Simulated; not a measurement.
Ir:
Space group Fd-3m, origin choice 1 (No. 227); a = b = c = 5.506 Å, α = β = γ = 90.00°

| atom | site | symmetry | x | y | z |
|---|---|---|---|---|---|
| Ir | 8b | -43m | 0.5000 | 0.5000 | 0.5000 |
(The calculation used a cell of 2 atoms; values per cell refer to that cell.)

This is the PBEsol-relaxed structure.

Task: All from PBEsol (plane waves, PAW), unless another level is named. Estimate the elastic constants (relaxed ions, GPa).

Result: C11 = 206, C12 = 206, C44 = 52.6.

Task: Predict the highest zone-centre frequency.

Result: 216 cm⁻¹.

The start of the workflow was typed in or built on a structure type; neither database checked (COD, Materials Project) lists it. It is not the phase usual at ambient conditions (space group No. 225). The PBEsol relaxation kept the symmetry of its start; of distortions, only those at the zone centre were tested. The run is not spin-polarised. As this level gives no gap, shear constants depend on the k-mesh and smearing (Fermi–Dirac, 0.1 eV here). As this level gives no gap, phonon frequencies hold no LO–TO term and depend on the k-mesh and smearing (Fermi–Dirac, 0.1 eV here). Spin–orbit coupling is left out wherever it is not named.

Potentials: the earlier of the program's two PAW sets. The files were generated under PBE; for other functionals the program regenerates the frozen cores, and for LDA and PBEsol the local potential too.
